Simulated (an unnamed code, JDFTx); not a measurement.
## One calculation of K, 3 ways

```
K
1.0
    -2.69756    2.69756    2.69756
     2.69756   -2.69756    2.69756
     2.69756    2.69756   -2.69756
K
1
Cartesian
  0.0000 0.0000 0.0000
```

Alike in all runs: task equation of state; functional r2SCAN; k mesh 7 × 7 × 7; occupations fermi-dirac, width 0.05 eV; no spin polarisation; no spin-orbit coupling.

| program and potentials | plane-wave cutoff (eV) | notes | equilibrium volume (Å³/atom) | bulk modulus (GPa) |
| --- | --- | --- | --- | --- |
| unnamed code, unnamed-code PAW | 500 | potentials made for PBE, which the unnamed code adapts in part | 76.39 | 3.4 |
| unnamed code, all-electron LAPW, scalar-relativistic | - | - | 76.37 | 3.5 |
| JDFTx, SG15-PBE-1.2 | 1088 | potentials made for PBE | 75.98 | 3.5 |

The equilibrium volume spans 75.98 (JDFTx, SG15-PBE-1.2) to 76.39 Å³/atom (unnamed code, unnamed-code PAW), with all-electron results at 76.37. The bulk modulus spans 3.4 (unnamed code, unnamed-code PAW) to 3.5 GPa (JDFTx, SG15-PBE-1.2), with all-electron results at 3.5. For a metal such a mesh isn't converged, which the comparison doesn't need.

The functional is the same throughout but for its coding, so the spread measures potentials, basis and numerics; runs on potential files found faulty are left out.

The unnamed code was a development build.
